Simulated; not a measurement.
HfTa₂N₄ and its competing phases

The calculation used an electronic-structure code, DFT PBE, scalar-relativistic, plane waves, PAW. All cells share a 420 eV cutoff and Γ-centred k meshes spaced about 0.3 Å⁻¹ or finer (0.25 for metals, 2π included). No spin polarisation.

Formation energies are uncorrected and refer to the elements' standard structures at the same level (N₂ as a molecule).

These are static total energies at zero pressure. These runs have no spin–orbit coupling, which can matter for Hf and Ta.

The competitors are the elements and 15 reference phases of this chemical system (from databases or known types, among them Hf2N, Hf3N2, Hf3N4, Hf3Ta, Hf4N3, HfN, HfTa, HfTaN2), relaxed at the same level; other known phases may be missing.

The candidate was reached from: a cell proposed by chemical analogy.

```xyz
14
Lattice="0.0000 4.4460 4.4460 4.4460 0.0000 4.4460 4.4460 4.4460 0.0000" Properties=species:S:1:pos:R:3 pbc="T T T"
Hf    4.4460    4.4460    4.4460
Hf    6.6691    6.6691    6.6691
Ta    3.3345    3.3345    1.1115
Ta    1.1115    1.1115    1.1115
Ta    1.1115    3.3345    3.3345
Ta    3.3345    1.1115    3.3345
N     5.6328    3.2593    5.6328
N     3.2593    5.6328    5.6328
N     5.6328    5.6328    3.2593
N     3.2593    3.2593    3.2593
N     7.8558    5.4823    5.4823
N     5.4823    7.8558    5.4823
N     5.4823    5.4823    7.8558
N     7.8558    7.8558    7.8558
```

The lowest competing mixture at this composition:

| phase | space group | source | share of atoms | ΔE_f (eV/atom) |
| --- | --- | --- | --- | --- |
| Hf3N4 | Pnma (No. 62) | Materials Project | 0.3333 | -1.581 |
| TaN | P-62m (No. 189) | Materials Project | 0.2857 | -1.164 |
| Ta3N5 | Cmcm (No. 63) | COD | 0.3810 | -1.039 |

Question: What are the hull's energy here, the candidate's formation energy and its margin?

Answer: The hull lies at -1.255 eV/atom, the weighted sum of the last column. The candidate has -1.116 eV/atom, which is 139 meV/atom above it. It is metastable at best. Phonons aren't part of this comparison. It has the spinel type.
